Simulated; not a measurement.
Start of a relaxation, Al put at a bridge K-K site (K, Cmcm (No. 63), (0 0 1) face):

```yaml
crystal:
  lattice:
    - [4.67743, 0.00000, 0.00000]
    - [-2.22163, 4.11615, 0.00000]
    - [0.00000, 0.00000, 34.30563]
  atoms:
    - { symbol: K, position: [0.82224, 0.17776, 0.24777] }
    - { symbol: K, position: [0.17776, 0.82224, 0.35931] }
    - { symbol: K, position: [0.82224, 0.17776, 0.47085] }
    - { symbol: K, position: [0.17776, 0.82224, 0.58239] }
    - { symbol: K, position: [0.82224, 0.17776, 0.69393] }
    - { symbol: Al, position: [0.32224, 0.17776, 0.75981] }
```

Theory: DFT PBE, scalar-relativistic, plane waves, PAW. Settings: cutoff 420 eV, Γ-centred mesh 7×7×1 on the computed 6-atom cell, Gaussian smearing of 0.10 eV; no spin polarisation. The cell repeats along c with a dipole correction in the vacuum.

Atoms 1, 2 (counted from 1) are held. The cell is fixed. Force threshold 0.03 eV/Å.

```json
{"step": "1", "E − E_final (eV)": "0.084", "largest force (eV/Å)": "0.412"}
{"step": "2", "E − E_final (eV)": "0.047", "largest force (eV/Å)": "0.289"}
{"step": "3", "E − E_final (eV)": "0.008", "largest force (eV/Å)": "0.090"}
{"step": "4", "E − E_final (eV)": "0.002", "largest force (eV/Å)": "0.017"}
{"step": "5", "E − E_final (eV)": "0.001", "largest force (eV/Å)": "0.009"}
{"step": "6", "E − E_final (eV)": "0.000", "largest force (eV/Å)": "0.011"}
{"step": "7", "E − E_final (eV)": "0.000", "largest force (eV/Å)": "0.006"}
```

(1) What is the final structure?

The end is the local minimum or symmetric point that this start leads to.

Answers

(1)
```
K Al
1.0
     4.67743    0.00000    0.00000
    -2.22163    4.11615    0.00000
     0.00000    0.00000   34.30563
K Al
5 1
Cartesian
  3.4511 0.7317 8.5000
  -0.9953 3.3845 12.3264
  3.4846 0.7190 16.2388
  -1.0216 3.4138 20.0900
  3.4629 0.7179 24.0419
  -1.0974 4.8019 26.7558
```

The reference crystal is a form of K, which isn't its usual structure.

Wall times: PBE cell relaxation (2 atoms), 72 s on 2 threads; PBE relaxation (2 runs, 5 to 6 atoms), 51 s to 5.6 min each on one thread. The processor wasn't recorded. Launch command of the longest: `dft run input.yaml --threads 1 --pin off --max-ram 3072MiB --backend cpu --events-out ev --progress --plain --runs-dir out`. Each time covers all that its run computed. The program was a development build.
